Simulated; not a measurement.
## Is this As4S stable against decomposition?

The calculation used DFT PBE, scalar-relativistic, plane waves, PAW. Settings: cutoff 420 eV, Γ-centred meshes spaced at most about 0.3 Å⁻¹, and about 0.25 Å⁻¹ or finer for metals (2π included), Gaussian smearing. No spin polarisation.

The zero of energy is the elements' standard structures at the same level; no fitted shifts are applied.

Temperature and zero-point effects are left out. No dispersion correction is applied, so the spacing and binding between layers, chains or molecules are poorly described (AsS P2_1/c). The reference forms of As and S are held partly by dispersion forces, which this level lacks.

The competitors are the elements and 5 reference phases of this chemical system (from databases or known types: As2S3, As4S3, As4S5, As8S9, AsS), relaxed at the same level; other known phases may be missing.

The candidate was reached from: Hg4Pt type (Im-3m).

```
As S
1.0
    -3.00012    3.00012    3.00012
     3.00012   -3.00012    3.00012
     3.00012    3.00012   -3.00012
As S
4 1
Direct
  0.00000 0.00000 0.50000
  0.50000 0.00000 0.00000
  0.00000 0.50000 0.00000
  0.50000 0.50000 0.50000
  0.00000 0.00000 0.00000
```

Problem. Into what would it decompose?

Solution. Its formation energy is 0.553 eV/atom. The lowest competing mixture at this composition is this:

```csv
phase,space group,source,share of atoms,ΔE_f (eV/atom)
As,-,element,0.6000,-0.0010
AsS,P2_1/c (No. 14),Materials Project,0.4000,-0.147
```

The lowest database cell of As (-0.0010) lies slightly below the reference, hence the non-zero entry.

The mixture lies at -0.059 eV/atom, and the candidate lies 0.61 eV/atom above it. The candidate matches no cell in the subsets of the Crystallography Open Database and the Materials Project at hand. The margin is far too high for a likely synthesis.
